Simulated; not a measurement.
According to PBEsol in a plane-wave PAW code, GaMo₃N in the anti-perovskite structure (Pm-3m) relaxes to a = 4.062 Å. Ga has 12 nearest neighbours from 2.87 Å (cuboctahedral); N has 6 nearest neighbours from 2.03 Å (octahedral). Its formation energy from the elements is -0.26 eV/atom, with no fitted shifts.

Electronic character: metallic (no gap). Gap from PBEsol with spin–orbit coupling: none (metallic). The magnetic state found is non-magnetic (starting moments vanished).

The bulk modulus is 264 GPa. The relaxed-ion elastic constants in GPa are C11 = 540, C12 = 128, C44 = 87.2. The elastic constants imply a Debye temperature near 514 K. The highest mode at Γ lies at 615 cm⁻¹.

The start of the workflow was typed in or built on a structure type; neither database checked (COD, Materials Project) lists it. Its standing as an ambient phase is unchecked. The cell was relaxed with PBEsol under the symmetry of its start; phonons show weakly imaginary modes. The workflow began spin-polarised and lost its moments. As this level gives no gap, shear constants depend on the k-mesh and smearing (Fermi–Dirac, 0.1 eV here). As this level gives no gap, phonon frequencies hold no LO–TO term and depend on the k-mesh and smearing (Fermi–Dirac, 0.1 eV here). The references are the lowest solids computed at this level, not always the standard phases (solids in place of the gases). Spin–orbit coupling is left out wherever it is not named.

Potentials: the earlier of the program's two PAW sets. The files were generated under PBE; for other functionals the program regenerates the frozen cores, and for LDA and PBEsol the local potential too.
